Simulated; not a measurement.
## Is this Al2H3Rh stable against decomposition?

The calculation used an electronic-structure code, DFT PBE, scalar-relativistic, plane waves, PAW. All cells share a 420 eV cutoff and Γ-centred k meshes spaced at most about 0.3 Å⁻¹ (about 0.25 or finer for metals, 2π included). No spin polarisation.

The zero of energy is the elements' standard structures at the same level (H₂ as a molecule); no fitted shifts are applied.

All energies are static (0 K, no zero-point motion). With hydrogen, zero-point motion can shift formation energies by some tens of meV/atom.

The competitors are the elements and 6 reference phases of this chemical system (from databases or known types: Al5Rh2, Al9Rh2, AlH3, AlRh, AlRh3, HRh), relaxed at the same level; other known phases may be missing.

The candidate was reached from: LaNi3Rh2 type (Cmmm).

```cif
data_structure
_symmetry_space_group_name_H-M 'Cmmm'
_symmetry_Int_Tables_number 65
_cell_length_a 5.8414
_cell_length_b 6.3070
_cell_length_c 3.0116
_cell_angle_alpha 90.000
_cell_angle_beta 90.000
_cell_angle_gamma 90.000
_cell_volume 110.95
loop_
_atom_site_label
_atom_site_type_symbol
_atom_site_symmetry_multiplicity
_atom_site_Wyckoff_symbol
_atom_site_fract_x
_atom_site_fract_y
_atom_site_fract_z
_atom_site_occupancy
Al1 Al 4 f 0.25000 0.75000 0.50000 1
H1 H 4 g 0.21771 0.00000 0.00000 1
H2 H 2 d 0.00000 0.00000 0.50000 1
Rh1 Rh 2 b 0.50000 0.00000 0.00000 1
```

Task: Into what would it decompose?

Result: Its formation energy is -0.197 eV/atom. The lowest competing mixture at this composition is this:

```csv
phase,space group,source,share of atoms,ΔE_f (eV/atom)
H₂ gas,-,element,0.5000,0.000
AlRh,Pm-3m (No. 221),Materials Project,0.1111,-1.076
Al5Rh2,P6_3/mmc (No. 194),Materials Project,0.3889,-0.733
```

The mixture lies at -0.405 eV/atom, and the candidate lies 0.21 eV/atom above it. The candidate matches no cell in the subsets of the Crystallography Open Database and the Materials Project at hand. Such a cell could exist only far from equilibrium.
